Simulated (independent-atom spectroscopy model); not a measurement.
**X-ray fluorescence of YScO₃**

Material: YScO₃, density 4.794 g/cm³ (from a DFT-relaxed cell). Simulated primary fluorescence of a thick homogeneous sample (Sherman equation, xraylib cascade cross sections); no secondary enhancement or detector response. Only a fixed set of main lines is modelled (Kα, Kβ; from Sc Lℓ, Lη, Lα, Lβ1-4,6,15, Lγ1-3; from Gd Mα and Mβ, which are rough), and Siegbahn partners within 80 eV are merged at their weighted mean. Lines under 1 keV or 0.3 % are left out.

Conditions: 22.163 keV photons, incidence 45°, take-off 45° from the surface.

| energy (keV) | assignment | relative intensity | depth (μm) |
| --- | --- | --- | --- |
| 4.089 | Sc Kα1,2 | 0.32 | 3.3 |
| 14.933 | Y Kα1,2 | 100.0 | 31 |
| 16.734 | Y Kβ1,3 | 18.1 | 34 |
| 17.013 | Y Kβ2 | 2.5 | 35 |

The depth is the 1/e sampling depth of each line in this geometry.

No peak is listed for O: its lines are not excited, lie outside the range or fall under the cut.
